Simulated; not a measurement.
An input:

Input:
```yaml
crystal:
  lattice:
    - [-2.873125037, 2.873125037, 5.003092609]
    - [2.873125037, -2.873125037, 5.003092609]
    - [2.873125037, 2.873125037, -5.003092609]
  atoms:
    - { symbol: Y, position: [0.75, 0.25, 0.5] }
    - { symbol: Y, position: [0.0, 0.0, 0.0] }
    - { symbol: Pd, position: [0.875, 0.625, 0.25] }
    - { symbol: Pd, position: [0.375, 0.625, 0.25] }
    - { symbol: Pd, position: [0.375, 0.625, 0.75] }
    - { symbol: Pd, position: [0.375, 0.125, 0.75] }
    - { symbol: O, position: [0.3534608526, 0.3881779016, 0.3460383685] }
    - { symbol: O, position: [0.1381779016, 0.2921395331, 0.534717049] }
    - { symbol: O, position: [0.0421395331, 0.0074224841, 0.6539616315] }
    - { symbol: O, position: [0.7574224841, 0.6034608526, 0.465282951] }
    - { symbol: O, position: [0.3965391474, 0.8618220984, 0.1539616315] }
    - { symbol: O, position: [0.6118220984, 0.9578604669, 0.965282951] }
    - { symbol: O, position: [0.7078604669, 0.2425775159, 0.8460383685] }
    - { symbol: O, position: [0.9925775159, 0.6465391474, 0.034717049] }
kpoints:
  mp_grid: { grid: [10, 10, 10] }
hamiltonian:
  xc: r2scan
  pseudopotentials: { kind: paw }
scf:
  occupations: { method: gaussian, width: 0.05 }
relax:
  f_tol: 0.01
  max_steps: 60
  cell: { stress_tol: 0.03 }
output: { eigenvalues: true }
```

Question: How many symmetry operations and irreducible k-points will the run report?

Answer: 8 operations, 144 of 1000 k-points.

Question: With a cutoff of 500 eV, how many plane waves at Γ?

Answer: 4187.

It took around 11 core-minutes (rough) on shared server cores.

Space group I4_1/a. The workflow started from a Materials Project entry (that database holds measured and hypothetical structures alike); the Crystallography Open Database copy checked does not list it. Whether it is the stable phase at ambient conditions was not checked. The r²SCAN relaxation kept the symmetry of its start; whether a distortion lowers the energy is not shown. The run is not spin-polarised.

Potentials: the later of the program's two PAW sets.

The program is a plane-wave DFT code.
